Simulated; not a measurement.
Q: Each is relaxed and computed with an electronic-structure code at the LDA level (PAW). Which is the only one with a gap?
(A) P2W, Cmc2_1 (P on 4a, P on 4a, W on 4a)
(B) BW2, I4/mcm (B on 4a, W on 8h)
(C) WC, rock salt
(D) WO3, Pbcm (W on 4d, O on 4d, O on 4c, O on 4d)

A: D, WO3, Pbcm (W on 4d, O on 4d, O on 4c, O on 4d). WO3: gap 1.23 eV; BW2: metal; P2W: metal; WC: metal. Not the usual ambient phase: WC, rock salt. Standing as an ambient phase not checked: WO3, Pbcm (W on 4d, O on 4d, O on 4c, O on 4d); BW2, I4/mcm (B on 4a, W on 8h); P2W, Cmc2_1 (P on 4a, P on 4a, W on 4a). Unstable at this level: BW2, I4/mcm (B on 4a, W on 8h). All cells were relaxed under the symmetry of their starts (and spin orders); stability against distortions was not tested throughout. Rows with no word on spin ran without spin polarisation. Spin–orbit coupling is left out wherever it is not named.

Potentials: the later of the program's two PAW sets.
